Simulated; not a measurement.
# Al₃Ni₂ under compression: one row to predict

The structure comes from a proposed guess, relaxed at this level; another structure or a mixture of phases may lie lower.

The calculation used DFT PBE, scalar-relativistic, plane waves, PAW. The final run on the 5-atom cell used 420 eV, a Γ-centred 12×12×6 mesh, 0.10 eV smearing and no spin polarisation.

```xyz
5
Lattice="4.0355 0.0000 0.0000 -2.0178 3.4949 0.0000 0.0000 0.0000 4.9212" Properties=species:S:1:pos:R:3 pbc="T T T"
Al    0.0000    0.0000    0.0000
Al    2.0178    1.1650    1.7348
Al    0.0000    2.3299    3.1864
Ni    2.0178    1.1650    4.1993
Ni    0.0000    2.3299    0.7218
```

The cell was set to several volumes, with shape and atoms relaxed at each where symmetry leaves them free. Pressure is positive in compression, and energies count from the lowest row. No row has a gap on its mesh.

```tsv
row	V (Å³/atom)	P (GPa)	ΔE (meV/atom)
1	12.216	22.28	103.5
2	12.632	15.31	54.9
3	13.048	?	?
4	13.465	4.32	5.4
5	13.881	0.02	0.0
6	14.298	-3.65	4.9
7	14.714	-6.77	18.6
8	15.269	-10.22	48.3
```

Question: Find B = −V·ΔP/ΔV from rows 4 and 6 and from rows 1 and 2, and from the two its slope B′ and its value B0 at zero pressure.

Answer: Rows 4 and 6 give −(13.465 + 14.298)/2 × (-3.65 − (4.32))/(14.298 − 13.465) = 132.8 GPa at a mean pressure of 0.34 GPa. Rows 1 and 2 give −(12.216 + 12.632)/2 × (15.31 − (22.28))/(12.632 − 12.216) = 208.2 GPa at a mean pressure of 18.80 GPa. So B′ = (208.2 − 132.8)/(18.80 − (0.34)) = 4.08 and B0 = 132.8 − 4.08 × (0.34) = 131.4 GPa. A third-order Birch–Murnaghan fit to all the energies gives B0 = 132.1 GPa and B′ = 4.3.

Question: Estimate the pressure and energy of row 3.

Answer: From row 5, V0 = 13.881 × (1 + (0.02)/131.4) = 13.883 Å³/atom. Murnaghan's form P = (B0/B′)·[(V0/V)^B′ − 1] gives (131.4/4.08) × [(13.883/13.048)^4.08 − 1] = 9.27 GPa; the computed pressure is 9.38 GPa, so the estimate is off by -0.11 GPa. The work of compression from row 4, with the mean of the two pressures, gives ΔE = 5.4 + (9.27 + 4.32)/2 × (13.465 − 13.048)/160.2 × 1000 = 23.1 meV/atom (1 eV/Å³ = 160.2 GPa); the computed value is 23.0 meV/atom.

Trial moments died out on the coarse mesh, so the last step has no spin; another magnetic start might hold. All volumes keep the k mesh of the relaxed cell. A later test with randomly moved atoms came back to the same energy, though modes that don't fit the test's cell weren't probed.

Wall time of the runs with 5 atoms in the input, where recorded: PBE cell relaxation (2 runs), 15 to 42 s each; PBE fixed-volume relaxation (7 runs), 38 to 51 s each. They ran on one thread of Arm Neoverse V2. Launch command: `dft run input.yaml --threads 1 --pin off --max-ram 2560MiB --backend cpu --events-out ev --progress --plain --runs-dir out`. Each time covers all that its run computed. The hosts were shared, so the times are rough. The program was a development build.
